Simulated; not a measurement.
NiPt:
```
CELL_PARAMETERS angstrom
      1.34005     0.77368     4.18478
     -1.34005     0.77368     4.18478
      0.00000    -1.54736     4.18478
ATOMIC_POSITIONS crystal
  Ni 0.00000 0.00000 0.00000
  Pt 0.50000 0.50000 0.50000
```
The run is spin-polarised; directions of the spins, atom by atom: ↓ ↓ (the moment on Pt is the smaller).

Relaxed with PBEsol. Special points in fractions of this cell's reciprocal vectors: Γ (0.000, 0.000, 0.000); T (0.500, 0.500, 0.500); H2 (0.811, 0.189, 0.500); H0 (0.500, -0.189, 0.189); L (0.500, 0.000, 0.000); S0 (0.345, -0.345, 0.000); S2 (0.655, 0.000, 0.345); F (0.500, 0.000, 0.500).

**Question.** List the band energies nearest the Fermi level at these points for plane-wave PAW PBEsol.

**Answer.** In eV from the Fermi level; about four levels below and three above (degenerate sets whole), none deeper than 8.9 eV; … stands for higher levels left out; points with the same levels are listed once.

```tsv
k	below	above
Γ ↑	-1.82 -0.77 -0.77 -0.14	0.34 0.34 …
T ↑	-1.23 -1.23 -0.67 -0.67	…
H2 ↑	-1.68 -0.96 -0.95 -0.02	0.18 4.46 4.79
L ↑	-2.50 -2.15 -1.79 -0.97	0.05 0.49 1.98
S0 ↑	-1.70 -1.06 -0.81 -0.11	0.14 4.52 4.56
F ↑	-3.00 -1.84 -0.69 -0.01	0.16 0.27 0.61
Γ ↓	-1.37 -1.37 -0.31 -0.31 -0.15	…
T ↓	-1.48 -1.48 -1.41 -1.41	…
H2 ↓	-1.56 -1.51 -0.78 -0.46	4.23 4.58 …
L ↓	-2.44 -2.32 -1.80 -0.81	0.31 1.50 3.54
S0 ↓	-1.62 -1.37 -0.88 -0.53	4.31 4.36 …
F ↓	-0.68 -0.61 -0.30 -0.03	0.37 1.90 …
```

Space group R-3m. The first step of the workflow began from a Materials Project structure, measured or hypothetical; the Crystallography Open Database copy checked does not list it. With Ni and Pt taken as one species the cell is close to the higher symmetry Fm-3m, though distorted along the threefold axis, so it may be an ordered model of a mixed-site phase. Whether it is the stable phase at ambient conditions was not checked. Symmetry was held in the PBEsol relaxation; its stability against distortions is not shown here. Spin order of the final state: ferromagnetic, chosen from 5 collinear starts compared on coarse meshes (ties went to the first, and starts can fall back to one state), not a proven ground state. Spin–orbit coupling is left out wherever it is not named.

Potentials: the later of the program's two PAW sets.
